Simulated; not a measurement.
**Two inputs for TiO2 with Au replacing Ti**

This input was run with an electronic-structure code:

```yaml
crystal:
  lattice:
    - [4.5922, 4.5922, 0.0]
    - [-4.5922, 4.5922, 0.0]
    - [0.0, 0.0, 8.8722]
  atoms:
    - { symbol: Au, position: [0.0, 0.0, 0.0] }
    - { symbol: Ti, position: [0.0, 0.0, 0.3333333333] }
    - { symbol: Ti, position: [0.0, 0.0, 0.6666666667] }
    - { symbol: Ti, position: [0.5, 0.5, 0.0] }
    - { symbol: Ti, position: [0.5, 0.5, 0.3333333333] }
    - { symbol: Ti, position: [0.5, 0.5, 0.6666666667] }
    - { symbol: Ti, position: [0.5, 0.0, 0.1666666667] }
    - { symbol: Ti, position: [0.5, 0.0, 0.5] }
    - { symbol: Ti, position: [0.5, 0.0, 0.8333333333] }
    - { symbol: Ti, position: [0.0, 0.5, 0.1666666667] }
    - { symbol: Ti, position: [0.0, 0.5, 0.5] }
    - { symbol: Ti, position: [0.0, 0.5, 0.8333333333] }
    - { symbol: O, position: [0.30496, 0.0, 0.0] }
    - { symbol: O, position: [0.30496, 0.0, 0.3333333333] }
    - { symbol: O, position: [0.30496, 0.0, 0.6666666667] }
    - { symbol: O, position: [0.80496, 0.5, 0.0] }
    - { symbol: O, position: [0.80496, 0.5, 0.3333333333] }
    - { symbol: O, position: [0.80496, 0.5, 0.6666666667] }
    - { symbol: O, position: [0.5, 0.30496, 0.1666666667] }
    - { symbol: O, position: [0.5, 0.30496, 0.5] }
    - { symbol: O, position: [0.5, 0.30496, 0.8333333333] }
    - { symbol: O, position: [0.0, 0.80496, 0.1666666667] }
    - { symbol: O, position: [0.0, 0.80496, 0.5] }
    - { symbol: O, position: [0.0, 0.80496, 0.8333333333] }
    - { symbol: O, position: [0.69504, 0.0, 0.0] }
    - { symbol: O, position: [0.69504, 0.0, 0.3333333333] }
    - { symbol: O, position: [0.69504, 0.0, 0.6666666667] }
    - { symbol: O, position: [0.19504, 0.5, 0.0] }
    - { symbol: O, position: [0.19504, 0.5, 0.3333333333] }
    - { symbol: O, position: [0.19504, 0.5, 0.6666666667] }
    - { symbol: O, position: [0.5, 0.69504, 0.1666666667] }
    - { symbol: O, position: [0.5, 0.69504, 0.5] }
    - { symbol: O, position: [0.5, 0.69504, 0.8333333333] }
    - { symbol: O, position: [0.0, 0.19504, 0.1666666667] }
    - { symbol: O, position: [0.0, 0.19504, 0.5] }
    - { symbol: O, position: [0.0, 0.19504, 0.8333333333] }
total_charge: -1
kpoints:
  mp_grid: { grid: [4, 4, 2] }
scf:
  occupations: { method: fermi_dirac, width: 0.01 }
  lower_state_search: light
hamiltonian:
  xc: pbe
  pseudopotentials: { kind: paw }
output:
  forces: true
  stress: true
  populations: true
  efg:
    quadrupole_moments_barn: { Au: 0.547, Ti: 0.247, O: -0.02558 }
    contact_densities: true
basis:
  xc_grid: 3
```

It converged. Of its output the block on the nuclei alone is shown, without the SCF iterations, energies, forces and stress (one atom of each set, the first 14 sets):

```
--- PAW observables at the nuclei: V_zz in 10²¹ V/m², potentials from the cell's mean, atoms counted from 1 ---
  atom   1  Au V_zz =   -37.953767   η = 0.3416   by run symmetry: allowed   C_q = -501.9917 MHz
            electrostatic potential = -16447.620927 V   contact ρ = 13078573.487113 e/Å³
  atom   2  Ti V_zz =    -2.520746   η = 0.0730   by run symmetry: allowed   C_q = -15.0550 MHz
            electrostatic potential = -2527.903386 V   contact ρ = 56791.842126 e/Å³
  atom   4  Ti V_zz =    -1.922012   η = 0.5159   by run symmetry: allowed   C_q = -11.4791 MHz
            electrostatic potential = -2527.868661 V   contact ρ = 56791.671351 e/Å³
  atom   5  Ti V_zz =    -1.837834   η = 0.5204   by run symmetry: allowed   C_q = -10.9763 MHz
            electrostatic potential = -2527.869509 V   contact ρ = 56791.571605 e/Å³
  atom   7  Ti V_zz =    -3.231707   η = 0.8726   by run symmetry: allowed   C_q = -19.3012 MHz
            electrostatic potential = -2528.265381 V   contact ρ = 56790.768058 e/Å³
  atom   8  Ti V_zz =    -2.543021   η = 0.3427   by run symmetry: allowed   C_q = -15.1880 MHz
            electrostatic potential = -2527.767814 V   contact ρ = 56792.055224 e/Å³
  atom  10  Ti V_zz =    -2.575319   η = 0.0045   by run symmetry: allowed   C_q = -15.3809 MHz
            electrostatic potential = -2527.965326 V   contact ρ = 56791.115787 e/Å³
  atom  11  Ti V_zz =    -2.429376   η = 0.3079   by run symmetry: allowed   C_q = -14.5093 MHz
            electrostatic potential = -2527.758261 V   contact ρ = 56791.779954 e/Å³
  atom  13  O  V_zz =    +8.602160   η = 0.3273   by run symmetry: allowed   C_q = -5.3206 MHz
            electrostatic potential = -625.438945 V   contact ρ = 2158.081275 e/Å³
  atom  14  O  V_zz =    +2.109782   η = 0.9871   by run symmetry: allowed   C_q = -1.3049 MHz
            electrostatic potential = -625.487436 V   contact ρ = 2157.280343 e/Å³
  atom  16  O  V_zz =    +2.262731   η = 0.9830   by run symmetry: allowed   C_q = -1.3995 MHz
            electrostatic potential = -625.402350 V   contact ρ = 2157.332188 e/Å³
  atom  17  O  V_zz =    +2.241507   η = 0.8831   by run symmetry: allowed   C_q = -1.3864 MHz
            electrostatic potential = -625.349560 V   contact ρ = 2157.359476 e/Å³
  atom  19  O  V_zz =    +2.242414   η = 0.9464   by run symmetry: allowed   C_q = -1.3870 MHz
            electrostatic potential = -625.462821 V   contact ρ = 2157.353404 e/Å³
  atom  20  O  V_zz =    +2.393559   η = 0.8871   by run symmetry: allowed   C_q = -1.4805 MHz
            electrostatic potential = -625.379154 V   contact ρ = 2157.344825 e/Å³
```

Q: Can these gradients be trusted, and how do they compare with a run on standard settings?

A: As results of these settings, within the limits told below. Against the standard input the change is `kpoints.mp_grid.grid`: [3, 3, 2] → [4, 4, 2]; `scf.lower_state_search`: not typed → light; `basis.xc_grid`: not typed → 3. A site carries the number of its first atom; V_zz in 10²¹ V/m².

```tsv
site	atom	V_zz standard	η standard	V_zz here	η here
Au	1	-35.5	0.43	-38.0	0.34
Ti2	2	-2.76	0.25	-2.52	0.07
Ti4	4	-1.75	0.53	-1.92	0.52
Ti7	7	-3.02	0.84	-3.23	0.87
Ti8	8	-2.40	0.34	-2.54	0.34
Ti10	10	-2.64	0.10	-2.58	0.00
Ti11	11	-2.26	0.29	-2.43	0.31
O13	13	8.74	0.33	8.60	0.33
O14	14	-2.17	0.97	2.11	0.99
O16	16	-2.25	0.98	2.26	0.98
O22	22	11.36	0.40	11.15	0.41
O23	23	2.35	0.97	2.51	0.90
```

The largest change of V_zz along a kept axis is on Au, from -35.5 to -38.0. In per cent, |V_zz| changes by +7 on Au, -9 to +7 on Ti, -2 to +7 on O (all sites that start above 2, bar those whose gradient vanishes or changes sign or whose main axis turns by over 40°). Where |V_zz| stays above 0.1 and the axes keep their order, η moves most on Ti2, from 0.25 to 0.07. On O16, O14 the largest principal value lies along another axis in the second run, so the two V_zz can't be compared directly. The table leaves out 4 of the 16 sites, with |V_zz| up to 2.40; their tensors move by 0.04 at most along any direction. The statements above cover all sites. SCF iterations: 15 and 18.

On the reference run: The run isn't spin-polarised, and a state with spin may lie lower. The defect repeats with the cell of 36 atoms, so it feels its images: sites between two images don't show the values beside a lone defect, and zeros or small values of η there can come from the images' arrangement. O and Ti carry a gradient in the pure host already, so the values there aren't the defect's effect alone. A uniform background compensates the cell's charge. The defect cell has no gap above 0.1 eV on its mesh, so the values can hang on the smearing and the k-mesh. Spin–orbit coupling is left out, which by the program's warning shifts gradients at and beside heavy atoms such as Au by some per cent, and by up to a factor of two. The cell keeps the host's lattice, where the PBE pressure is 9 GPa (in a charged cell this depends on the convention for the mean potential). The neighbours have not yet relaxed around the defect (largest force 2.8 eV/Å), so a real crystal will differ.

Time and hardware: of two timed runs behind this (inputs of 36 atoms), the shorter needed 81 s of wall time and the longer 3.3 min, on one thread of Arm Neoverse V2. Launch command: `dft run input.yaml --threads 1 --pin off --max-ram 3072MiB --backend cpu --events-out ev --progress --plain --runs-dir out`. The machines were shared with other jobs. The program was a development build.
